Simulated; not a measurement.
LiNbO2:
Space group P6₃/mmc (No. 194); a = 2.8921 Å, b = 2.8921 Å, c = 10.3926 Å, α = 90.00°, β = 90.00°, γ = 120.00°

| atom | site | symmetry | x | y | z |
|---|---|---|---|---|---|
| Li | 2a | -3m. | 0.0000 | 0.0000 | 0.0000 |
| Nb | 2d | -6m2 | 0.6667 | 0.3333 | 0.2500 |
| O | 4f | 3m. | 0.3333 | 0.6667 | 0.1234 |

Relaxed with PBEsol.

Question: Give the optical modes at the zone centre with their infrared activity from DFPT, DFT-PBEsol with PAW potentials.

Answer: Transverse frequencies, without the LO–TO term; a row sums one degenerate level.

```
ω (cm⁻¹)  degeneracy  IR ((D/Å)²/amu)     activity  symmetry
--------  ----------  ---------------  -----------  --------
70                 2             0.00  IR-inactive       E2g
142                1             0.00  IR-inactive       B1g
218                2             0.00  IR-inactive       E2u
227                2            12.47           IR       E1u
407                1            27.85           IR       A2u
416                2             0.00  IR-inactive       E2u
420                2             0.00  IR-inactive       E1g
451                2            48.85           IR       E1u
454                2             0.00  IR-inactive       E2g
493                1             0.00  IR-inactive       B2u
627                1             7.26           IR       A2u
631                1             0.00  IR-inactive       A1g
676                1             0.00  IR-inactive       B2u
704                1             0.00  IR-inactive       B1g
```

Question: How high does the top mode go among those that the LO–TO term moves?

Answer: 522 cm⁻¹ for q along x, 522 cm⁻¹ for q along y, 720 cm⁻¹ for q along z.

Space group P6_3/mmc. The workflow started from a Materials Project entry (that database holds measured and hypothetical structures alike); the Crystallography Open Database files this formula in space group No. 194, but the cells were not matched. Its standing as an ambient phase is unchecked. The PBEsol relaxation kept the symmetry of its start; phonons on a q-mesh show no instability. The run is not spin-polarised.

Potentials: the later of the program's two PAW sets.
